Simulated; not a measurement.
**Formation energy of BiF3-type PaPb₃**

Level of theory: DFT, PBEsol, scalar-relativistic, collinear spin; plane waves to 420 eV with PAW datasets, 8×8×8 k-mesh, Gaussian smearing of 0.05 eV. The datasets are the program's generated set soft_2.

The structure was built from a prototype; whether the compound forms in it isn't claimed.

It takes space group Fm-3m (No. 225, cubic). Conventional cell: a = 7.688 Å, b = 7.688 Å, c = 7.688 Å, α = 90.00°, β = 90.00°, γ = 90.00°. Around Pa (site symmetry m-3m) lie 8 Pb at 3.33 Å. Pb (site symmetry m-3m) has 8 Pb at 3.33 Å as nearest neighbours. Pb (site symmetry -43m) is surrounded by 4 Pa at 3.33 Å and 4 Pb at 3.33 Å. (Neighbours are counted to 15 % beyond the shortest distance.)

The elements were computed in their standard states with the same datasets, cutoff and functional (metals past bismuth relaxed, though not below 94.5 % of their measured volumes, the rest of the way estimated from pressure and bulk modulus). The compound's run is ferromagnetic, with site spin moments Pa 0.50 μB. Total energies depend on the potentials used, so only differences within one code and one set of settings carry meaning.

Energy of the relaxed cell (4 atoms, smearing extrapolated to zero): -48730.510 eV. Elements, in eV/atom: Pa -13466.883, Pb -11754.948.

Q: What is the formation energy?

A: [-48730.510 − (1 × -13466.883 + 3 × -11754.948)] / 4 = 0.30 eV/atom, or 29 kJ per mole of atoms.

The value is for 0 K, without zero-point energy. A positive value means that this structure is unstable even against the elements at this level.

For elements this heavy, spin–orbit coupling would shift levels and gaps; it isn't included here. The run wasn't fully tested for a lower electronic state. Site moments are of spin, integrated over atomic spheres. Only parallel moments were tried, so the real magnetic order may be another.

Cost: 5 of the runs behind this (inputs of 4 atoms) needed 12 to 34 s of wall time each (median 13 s), on 4 threads (processor not recorded). The program was a development build.
